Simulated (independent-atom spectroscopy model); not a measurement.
Simulated ion backscattering from a thin film (Rutherford cross sections with L'Ecuyer screening, mean atomic weights, no energy loss or resonances); ideal resolution, and atoms about as light as the ion give no peak. Conditions: 3 MeV ⁷Li ions, scattering angle 160°.

Q: Which composition gives this spectrum?

```
energy (keV)  relative intensity
        1510                 3.2
        2609               100.0
```

In this model the signal per atom, relative to the largest, is 0.0630 for the peak at 1510, 1.00 for the peak at 2609.

A. CaPt₂
B. CaPt₅
C. Ca₅Pt₂
D. Ca₃Pt₂

A: A. Assignments: 1510 Ca, 2609 Pt. Intensity over signal per atom gives Ca 3.2/0.0630 ≈ 50, Pt 100.0/1.00 ≈ 100, in the ratio 1 : 2.
